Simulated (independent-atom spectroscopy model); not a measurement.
**Data sheet for HfSi₂Cu from an independent-atom model**

Density 8.242 g/cm³ (from a DFT-relaxed cell); formula mass 298 g/mol; mass fractions Hf 59.9 %, Si 18.8 %, Cu 21.3 %.

**Ion backscattering.** Calculated for a thin film: kinematic factor at the mean atomic weight, Rutherford cross section in the laboratory frame with L'Ecuyer screening, area = atoms × cross section. Energy loss, isotope splitting and nuclear resonances are left out, resolution is ideal, and atoms about as light as the ion give no peak.

Conditions: 2 MeV ⁷Li ions, scattering angle 170°.

| energy (keV) | assignment | relative intensity | kinematic factor | cross section (b/sr) |
| --- | --- | --- | --- | --- |
| 726 | Si | 6.8 | 0.3630 | 0.510 |
| 1288 | Cu | 16.1 | 0.6440 | 2.41 |
| 1711 | Hf | 100.0 | 0.8555 | 15.0 |

**Neutron scattering length density.** Calculated from tabulated bound coherent scattering lengths (real part) and cross sections, with absorption scaled as 1/v; nuclear scattering only. The compound holds a resonant absorber, so the scattering length and the 1/v rule are uncertain.

Wavelength 1.54 Å.

* Scattering length density: 3.96 × 10⁻⁶ Å⁻²
* Critical q: 0.0141 Å⁻¹
* Absorption coefficient: 1.54 cm⁻¹
* Incoherent coefficient: 0.0526 cm⁻¹
* N × coherent cross section (no crystal structure): 0.323 cm⁻¹
* 1/e length, absorption and incoherent: 6.27 mm
* X-ray scattering length density at Cu Kα (rₑNΣf₁, Henke): 56.9 × 10⁻⁶ Å⁻²
